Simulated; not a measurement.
In plane-wave PAW PBEsol, Al in the simple cubic structure (Pm-3m) relaxes to a = 2.701 Å. Al has 6 nearest neighbours from 2.70 Å (octahedral).

Electronic character: metallic (no gap).

An equation-of-state fit gives a bulk modulus of 612 kbar. The relaxed-ion elastic constants in GPa are C11 = 153, C12 = 15.2, C44 = -21.0.

The start of the workflow was typed in or built on a structure type; neither database checked (COD, Materials Project) lists it. It is not the phase usual at ambient conditions (space group No. 225). Symmetry was held in the PBEsol relaxation. At this level the phase is mechanically unstable. As this level gives no gap, shear constants depend on the k-mesh and smearing (Fermi–Dirac, 0.1 eV here).

Potentials: the earlier of the program's two PAW sets. The files were generated under PBE; for other functionals the program regenerates the frozen cores, and for LDA and PBEsol the local potential too.
